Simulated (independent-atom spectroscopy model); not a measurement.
**Simulated characterisation of Pr₂TeO₂**

Density 6.93 g/cm³ (from a cell in the Crystallography Open Database); formula mass 441 g/mol; mass fractions Pr 63.8 %, Te 28.9 %, O 7.2 %.

**X-ray optical constants.** With n = 1 − δ + iβ, δ and β are computed by summing Henke factors over the formula unit; they are rough near edges. The attenuation length counts photoabsorption alone, and no critical angle is given where β exceeds 0.3 δ.

| hν (eV) | δ | β | attenuation length (μm) | critical angle (°) |
| --- | --- | --- | --- | --- |
| 66.1 | 4.525e-02 | 4.374e-02 | 0.0341 | – |
| 70.1 | 4.057e-02 | 4.207e-02 | 0.0335 | – |
| 91.84 | 2.907e-02 | 3.317e-02 | 0.0324 | – |
| 277 | 6.618e-03 | 1.804e-03 | 0.197 | 6.59 |
| 2984.3 | 1.255e-04 | 2.012e-05 | 1.64 | 0.908 |
| 4510.8 | 5.188e-05 | 7.140e-06 | 3.06 | 0.584 |
| 6930.3 | 2.328e-05 | 4.748e-06 | 3.00 | 0.391 |
| 15700 | 4.914e-06 | 2.418e-07 | 26.0 | 0.180 |

The total electron density is 1.76 per Å³.

**Photoelectron survey.** Peak areas are calculated for a homogeneous solid (computed cross sections, dipole angular factors, TPP-2M paths, tabulated binding energies of the elements, no chemical shifts). The TPP-2M gap parameter is set to 0, which shortens the paths if the solid is an insulator. At this photon energy non-dipole terms are ignored and TPP-2M is extrapolated. Listed are full shells bound by more than 14 eV, with kinetic energy above 150 eV and area above 1 % of the strongest (a doublet is listed only if both partners pass the cuts on binding and kinetic energy, and then whole if its stronger partner passes 1 %); Auger lines and the 2s levels of N, O and F are left out, and shallow levels are bands in real solids.

Conditions: photon energy 2984.3 eV, 45° between source and analyser.

```
binding energy (eV)  assignment  relative intensity
               22.3       Pr 5p                 5.1
               37.4       Pr 5s                 1.8
               40.4    Te 4d5/2                 4.5
               41.9    Te 4d3/2                 3.2
              103.3       Te 4p                10.6
              115.1       Pr 4d                35.3
              169.4       Te 4s                 3.3
              217.6    Pr 4p3/2                22.1
              236.3    Pr 4p1/2                11.6
              304.5       Pr 4s                 9.5
              532.0        O 1s                 9.3
              573.0    Te 3d5/2                28.1
              583.4    Te 3d3/2                19.6
              820.8    Te 3p3/2                29.8
              870.8    Te 3p1/2                15.5
              928.8    Pr 3d5/2               100.0
              948.3    Pr 3d3/2                69.9
             1006.0       Te 3s                11.1
             1242.0    Pr 3p3/2                73.2
             1337.0    Pr 3p1/2                35.9
             1511.0       Pr 3s                23.0
```

**Electron mean free paths.** Calculated: TPP-2M for λ, Dirac partial waves of free atoms for elastic scattering, and the effective attenuation length L = λ(1 − 0.738 ω), ω being the single-scattering albedo. The TPP-2M gap parameter is set to 0, which shortens the paths if the solid is an insulator. Both formulas are extrapolated above 2 keV.

TPP-2M valence count per formula unit: 36; free-electron plasmon energy 21.7 eV.

```
energy (eV)  inelastic λ (nm)  elastic (nm)  transport (nm)  albedo  attenuation length (nm)
        100             0.487         0.315            1.12   0.303                    0.378
        165             0.581         0.395            1.42   0.291                    0.456
        200             0.638         0.429            1.53   0.295                    0.499
        420             0.994         0.599            2.35   0.297                    0.776
       1000              1.84         0.929            5.26   0.260                     1.49
       1200              2.12          1.03            6.50   0.246                     1.73
       3000              4.36          1.72            20.7   0.174                     3.80
       8000              9.82          3.13            84.1   0.105                     9.06
```
